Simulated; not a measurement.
# A decomposition energy, worked out: InGa3P4

Computed with DFT PBE, scalar-relativistic, plane waves, PAW. All cells share a 420 eV cutoff and Γ-centred k meshes spaced at most about 0.3 Å⁻¹ (about 0.25 or finer for metals, 2π included). No spin polarisation.

Formation energies are uncorrected and refer to the elements' standard structures at the same level. The references include black phosphorus.

All energies are static (0 K, no zero-point motion). The reference form of P is held partly by dispersion forces, which this level lacks.

A trial structure of InGa3P4 (reached from: In and Ga ordered on rock salt sites; relaxed: space group Pm-3m (No. 221), a = 5.273 Å) has a formation energy of 0.025 eV/atom. At its composition the lowest mixture among the elements and 6 reference phases computed alike (others may be missing) consists of these:

| phase | source | ΔE_f (eV/atom) |
| --- | --- | --- |
| GaP (F-43m) | Materials Project | -0.432 |
| InP (F-43m) | Materials Project | -0.245 |

Question: Write the balanced decomposition and find its energy per atom, per formula unit and per mole of formula units.

Answer: Balancing In, Ga and P gives InGa3P4 → 3 GaP + InP. The left side holds 8 atoms, and the products take 6/8 (GaP) and 2/8 (InP) of them. The mixture therefore lies at 6/8 × (-0.432) + 2/8 × (-0.245) = -0.385 eV/atom. The reaction energy is -0.385 − (0.025) = -0.410 eV/atom. Times 8 atoms that is -3.280 eV per InGa3P4, and times 96.485 it is -316 kJ per mole of InGa3P4. Decomposition is downhill, so the trial structure is unstable against this mixture.
